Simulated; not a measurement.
**Pb, one geometry under several settings**

The cell: Pb in a typed cell, space group Fm-3m, 1 atom, 31.68 Å³ an atom.

```
Pb
1.0
     0.00000    2.51149    2.51149
     2.51149    0.00000    2.51149
     2.51149    2.51149    0.00000
Pb
1
Direct
  0.00000 0.00000 0.00000
```

DFT with all electrons, LAPW (development build of 0.2); PBE, scalar-relativistic, point nuclei, basis target 0.25 meV an atom. Sampling: 16×16×16 Γ-centred k-points, Fermi–Dirac smearing of 0.06 eV. No spin polarisation. Atoms are numbered as listed.

(1) What stress does this run give?

(2) The same cell and mesh with Dirac core shells (Pb 2p 3d 3p 4d 4f 4p) and a basis target of 0.025 meV: how does the result move from the first run?

(3) The same cell and mesh with spin–orbit coupling (the cores then go by Dirac's equation) and a basis target of 0.025 meV: how does the result move from the first run?

## Answers

(1) 
All forces vanish by symmetry or stay under 0.004 eV/Å.

Stress tensor (GPa, compression positive), pressure 0.30 GPa:
```
0.30 0.00 0.00
0.00 0.30 0.00
0.00 0.00 0.30
```

(2) The pressure goes from 0.30 to 0.33 GPa (+0.027).

(3) The pressure goes from 0.30 to 0.51 GPa (+0.21).

Wall-clock times: PBE single point (2 runs), 17 to 23 s each on one thread; PBE single point with spin-orbit coupling, 1.9 min on 2 threads. The processor wasn't recorded. The times give a sense of scale, and aren't a controlled comparison. The hosts were shared with other jobs.
